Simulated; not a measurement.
CdS3 and its competing phases

Method: DFT PBE, scalar-relativistic, plane waves, PAW. All cells share a 420 eV cutoff and Γ-centred k meshes spaced about 0.3 Å⁻¹ or finer (0.25 for metals, 2π included). No spin polarisation.

The zero of energy is the elements' standard structures at the same level; no fitted shifts are applied.

These are static total energies at zero pressure. Weakly bound directions are ill-defined at this level, which has no dispersion term (CdS3 P-42_1m). The reference form of S is held partly by dispersion forces, which this level lacks.

The competitors are the elements and 3 reference phases of this chemical system (from databases or known types: Cd2S, CdS, CdS2), relaxed at the same level; other known phases may be missing.

The candidate was reached from: a cell proposed by chemical analogy.

```cif
data_structure
_symmetry_space_group_name_H-M 'P-42_1m'
_symmetry_Int_Tables_number 113
_cell_length_a 6.0365
_cell_length_b 6.0365
_cell_length_c 7.6267
_cell_angle_alpha 90.000
_cell_angle_beta 90.000
_cell_angle_gamma 90.000
_cell_volume 277.91
loop_
_atom_site_label
_atom_site_type_symbol
_atom_site_symmetry_multiplicity
_atom_site_Wyckoff_symbol
_atom_site_fract_x
_atom_site_fract_y
_atom_site_fract_z
_atom_site_occupancy
Cd1 Cd 2 a 0.00000 0.00000 0.00000 1
S1 S 2 c 0.00000 0.50000 0.32870 1
S2 S 4 e 0.20374 0.70374 0.18081 1
```

Q: Into what would it decompose?

A: Its formation energy is -0.190 eV/atom. The lowest competing mixture at this composition is this:

```tsv
phase	space group	source	share of atoms	ΔE_f (eV/atom)
S	-	element	0.5000	-0.0011
CdS	P6_3mc (No. 186)	COD	0.5000	-0.660
```

The lowest database cell of S (-0.0011) lies slightly below the reference, hence the non-zero entry.

The mixture lies at -0.331 eV/atom, and the candidate lies 141 meV/atom above it (140 meV/atom from unrounded values). The candidate matches no cell in the subsets of the Crystallography Open Database and the Materials Project at hand. It is metastable at best. Phonons aren't part of this comparison. It holds S–S units of three or more atoms (shortest 2.07 Å).
